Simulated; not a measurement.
V₂O₃ (corundum), relaxed with PBEsol (plane waves, PAW): a = b = 4.7751 Å, c = 14.2362 Å, α = β = 90.00°, γ = 120.00°.

* **ΔH_f (eV/atom)**: -2.32
* **B₀ by P(V) fit (GPa)**: 249
* **spin order, net moment (μB/atom)**: ferromagnetic; net 0.44

### Question
The same phase is relaxed and computed with PBE in the same code. What are the cell and these values now?

### Answer
a = b = 4.8525 Å, c = 14.3160 Å, α = β = 90.00°, γ = 120.00°.

* **ΔH_f (eV/atom)**: -2.25
* **B₀ by P(V) fit (GPa)**: 225
* **spin order, net moment (μB/atom)**: ferromagnetic; net 0.45

Spin orders computed, not proven ground states: V2O3, corundum with PBEsol ferromagnetic; V2O3, corundum with PBE ferromagnetic. All cells were relaxed under the symmetry of their starts (and spin orders); stability against distortions was not tested throughout. No Hubbard U is applied.

Potentials: the earlier of the program's two PAW sets. The files were generated under PBE; for other functionals the program regenerates the frozen cores, and for LDA and PBEsol the local potential too.

The program is a plane-wave DFT code.

Formation energies count from the lowest solids of the elements computed at the same level, not from gases.
